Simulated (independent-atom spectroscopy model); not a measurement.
Calculated thin-foil intensities (RBEB ionisation, xraylib yields and rates) for an ideal detector. Only a fixed set of main lines is modelled (Kα, Kβ; from Sc Lℓ, Lη, Lα, Lβ1-4,6,15, Lγ1-3; from Gd Mα and Mβ, which are rough), and Siegbahn partners within 80 eV are merged at their weighted mean. Lines under 0.5 % are left out. Conditions: 200 keV beam, spectrum up to 20 keV.

**Question.** Which composition gives this spectrum?

```
energy (keV)  relative intensity
       0.525                59.4
       1.582               100.0
       1.582                 1.2
       1.633                27.8
       1.806                30.3
       1.872                13.0
       1.943                 1.8
       6.753                 2.5
       7.650                55.8
       7.857                0.65
       8.607                 4.7
       8.709                24.1
       8.738                0.59
       8.847                 6.1
       9.048                 9.6
      10.144                 4.3
      10.490                 2.7
      14.142                17.7
      15.832                 2.8
```

In this model the signal per atom, relative to the largest, is 0.297 for the peak at 0.525, 1.00 for the peak at 1.582, 0.606 for the peak at 1.806.

A. Sr₂Lu₃O₄
B. Sr₂Lu₃O₆
C. Sr₂Lu₄O₅
D. SrLu₂O₄

**Answer.** D. Assignments: 0.525 O Kα1,2, 1.582 Lu Mα1,2, 1.582 Sr Lℓ, 1.633 Lu Mβ, 1.806 Sr Lα1,2, 1.872 Sr Lβ1, 1.943 Sr Lβ3,4, 6.753 Lu Lℓ, 7.650 Lu Lα1,2, 7.857 Lu Lη, 8.607 Lu Lβ4, 8.709 Lu Lβ1, 8.738 Lu Lβ6, 8.847 Lu Lβ3, 9.048 Lu Lβ2,15, 10.144 Lu Lγ1, 10.490 Lu Lγ2,3, 14.142 Sr Kα1,2, 15.832 Sr Kβ1,3. Intensity over signal per atom gives O 59.4/0.297 ≈ 200, Lu 100.0/1.00 ≈ 100, Sr 30.3/0.606 ≈ 50, in the ratio 4 : 2 : 1.
